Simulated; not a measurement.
WSe2:
```xyz
6
Lattice="3.2502 0.0000 0.0000 -1.6251 2.8148 0.0000 0.0000 0.0000 12.8184" Properties=species:S:1:pos:R:3 pbc="T T T"
W      0.0000     1.8765     3.2046
W      1.6251     0.9383     9.6138
Se     0.0000     1.8765     7.9472
Se     1.6251     0.9383     1.5380
Se     1.6251     0.9383     4.8712
Se     0.0000     1.8765    11.2804
```

x, y and z are the axes in which the lattice vectors are written.

Give the high-frequency dielectric tensor and the Born effective charge tensors of the independent atoms from DFPT, plane-wave PAW LDA.


ε∞:
```
15.3  0.00  0.00
0.00  15.3  0.00
0.00  0.00  8.06
```
Z* of atom 1 (W), rows: field, columns: displacement, in e:
```
-1.36   0.00   0.00
 0.00  -1.36   0.00
 0.00   0.00  -0.91
```
Z* of atom 3 (Se), rows: field, columns: displacement, in e:
```
0.68  0.00  0.00
0.00  0.68  0.00
0.00  0.00  0.45
```


Space group P6_3/mmc. The LDA relaxation kept the symmetry of its start; phonons on a q-mesh show no instability. No spin polarisation was allowed. A crystal of weakly bound layers computed without a dispersion correction: the cell and the soft elastic constants depend strongly on that. Spin–orbit coupling is left out wherever it is not named.

Potentials: the later of the program's two PAW sets.
